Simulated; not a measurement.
**AcBi, relaxed from a CuPt-type start to space group Fm-3m (read at 0.02 Å)**

The computed numbers are results of r²SCAN, scalar-relativistic (no spin polarisation) in a plane-wave PAW code at 600 eV, 8×8×8 k-mesh, Gaussian smearing of 0.05 eV; PAW files: the program's generated set soft_2.

```xyz
2
Lattice="2.4400 1.4087 3.9900 -2.4400 1.4087 3.9900 0.0000 -2.8175 3.9900" Properties=species:S:1:pos:R:3 pbc="T T T"
Ac    0.0000    0.0000    5.9850
Bi    0.0000    0.0000    0.0000
```

This is a trial structure made by placing the elements on a prototype's sites, so it needn't be the stable form.

The cell has space group Fm-3m (read at 0.01 Å). In it the stress is 0.00, 0.00, -0.05, 0.00, 0.00, 0.00 GPa and the largest force component 0.000 eV/Å. Each change below starts from this cell, without further relaxation. Stress is in GPa, positive in compression, in the order xx, yy, zz, yz, xz, xy; energies are counted from the cell above.

**Question.** What happens when atom 2 (Bi) is moved by 0.05 Å along z?

**Answer.** The energy changes by 3.3 meV per cell, and the force on it along the shift is -0.133 eV/Å (−F/u = 2.67 eV/Å²). Stress: 0.04, 0.04, -0.05, 0.00, 0.00, 0.00. The gap on the mesh goes from 0.04 eV (close to the smearing width) to 0.07 eV (close to the smearing width).
```tsv
atom	Fx (eV/Å)	Fy	Fz
Ac1	0.000	0.000	0.133
Bi2	0.000	0.000	-0.133
```
In a harmonic crystal the energy would rise by −½F·u = ½ × 2.67 × 0.05² eV = 3.3 meV, which matches.

**Question.** A single strain component, atoms carried along, gave the stress -0.91, -0.91, -2.19, 0.00, 0.00, 0.00. Which component, and about how large?

**Answer.** An engineering strain of 3 % in zz; the energy changes by 17.4 meV per cell.

**Question.** All atoms and the cell are disturbed at random:
```xyz
2
Lattice="2.4675 1.4424 4.0458 -2.3926 1.4277 4.0053 0.0247 -2.7701 3.9902" Properties=species:S:1:pos:R:3 pbc="T T T"
Ac    0.1099    0.0270    5.8765
Bi   -0.0602    0.0230    0.1442
```
Give the energy change, the stress and the forces.

**Answer.** 161.1 meV per cell; stress 1.61, 1.71, 0.26, -0.53, -1.41, 1.10 GPa. The gap on the mesh goes from 0.04 eV (close to the smearing width) to 0.58 eV.
```
atom  Fx (eV/Å)      Fy      Fz
 Ac1     -0.514   0.018   0.934
 Bi2      0.514  -0.018  -0.934
```

Spin–orbit coupling, which matters for such heavy elements, is left out. Spin–orbit coupling shifts the heavy anion's p levels by more than this gap and may close it.

Time and hardware: 4 timed runs behind this (r2SCAN single point; inputs of 2 atoms) took 9.7 to 50 s of wall time each, on 2 threads (processor not recorded). The program was a development build.
